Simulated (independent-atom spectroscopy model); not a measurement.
Angle-resolved photoemission from 1.2 nm Ti on SiO₂

Calculated: angle-resolved photoelectron peak ratio of a uniform film on a substrate, with effective attenuation lengths from TPP-2M inelastic mean free paths (nominal band gaps) corrected for elastic scattering by the single-scattering albedo, Dirac-Hartree-Slater cross sections, magic-angle geometry in the dipole approximation. Angles are from the surface normal. Film Ti (4.36 g/cm³) on SiO₂ (2.2 g/cm³), photon energy 5414.7 eV, peaks Ti 1s (film) and Si 1s (substrate).

Attenuation lengths: 0.918 nm for the film peak in the film, 5.51 nm for the substrate peak in the film and 8.08 nm in the substrate.

The ratio is R = R∞·[1 − exp(−d/(L_f cos θ))]/exp(−d/(L_s cos θ)), with L_f and L_s the first two lengths and R∞ = 1.335 the ratio of the bulk signals, which holds the third.

```csv
emission angle (°),film/substrate ratio
0,1.21
10,1.22
20,1.26
30,1.34
40,1.45
45,1.53
50,1.63
55,1.75
```
